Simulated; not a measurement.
MgGa₂O₄:
```cif
data_Ga16Mg8O32
_chemical_formula_sum 'Ga16 Mg8 O32'
_space_group_name_H-M_alt 'Fd-3m :1'
_space_group_IT_number 227
_space_group_name_Hall 'F 4d 2 3 -1d'
_cell_length_a 8.35996
_cell_length_b 8.35996
_cell_length_c 8.35996
_cell_angle_alpha 90.000
_cell_angle_beta 90.000
_cell_angle_gamma 90.000
loop_
_atom_site_label
_atom_site_type_symbol
_atom_site_symmetry_multiplicity
_atom_site_Wyckoff_symbol
_atom_site_fract_x
_atom_site_fract_y
_atom_site_fract_z
_atom_site_occupancy
Ga1 Ga 16 c 0.12500 0.12500 0.12500 1
Mg1 Mg 8 b 0.50000 0.50000 0.50000 1
O1 O 32 e 0.36375 0.36375 0.36375 1
```
(The calculation used a cell of 14 atoms; values per cell refer to that cell.)

Relaxed with PBEsol.

Task: Give the optical modes at the zone centre with their infrared activity from DFPT, DFT-PBEsol with PAW potentials.

Result: Transverse frequencies, without the LO–TO term; a row sums one degenerate level.

```csv
ω (cm⁻¹),degeneracy,IR ((D/Å)²/amu),activity
133,3,0.00,IR-inactive
210,2,0.00,IR-inactive
215,3,0.16,IR
289,3,0.00,IR-inactive
300,3,0.00,IR-inactive
338,2,0.00,IR-inactive
367,3,151.36,IR
388,1,0.00,IR-inactive
393,3,0.00,IR-inactive
393,3,13.56,IR
499,3,0.00,IR-inactive
524,2,0.00,IR-inactive
570,3,38.46,IR
591,3,0.00,IR-inactive
659,1,0.00,IR-inactive
679,1,0.00,IR-inactive
```

Task: How high does the top mode go among those that the LO–TO term moves?

Result: 684 cm⁻¹ for q along x.

The cell was relaxed with PBEsol under the symmetry of its start; of distortions, only those at the zone centre were tested.

Potentials: the later of the program's two PAW sets.
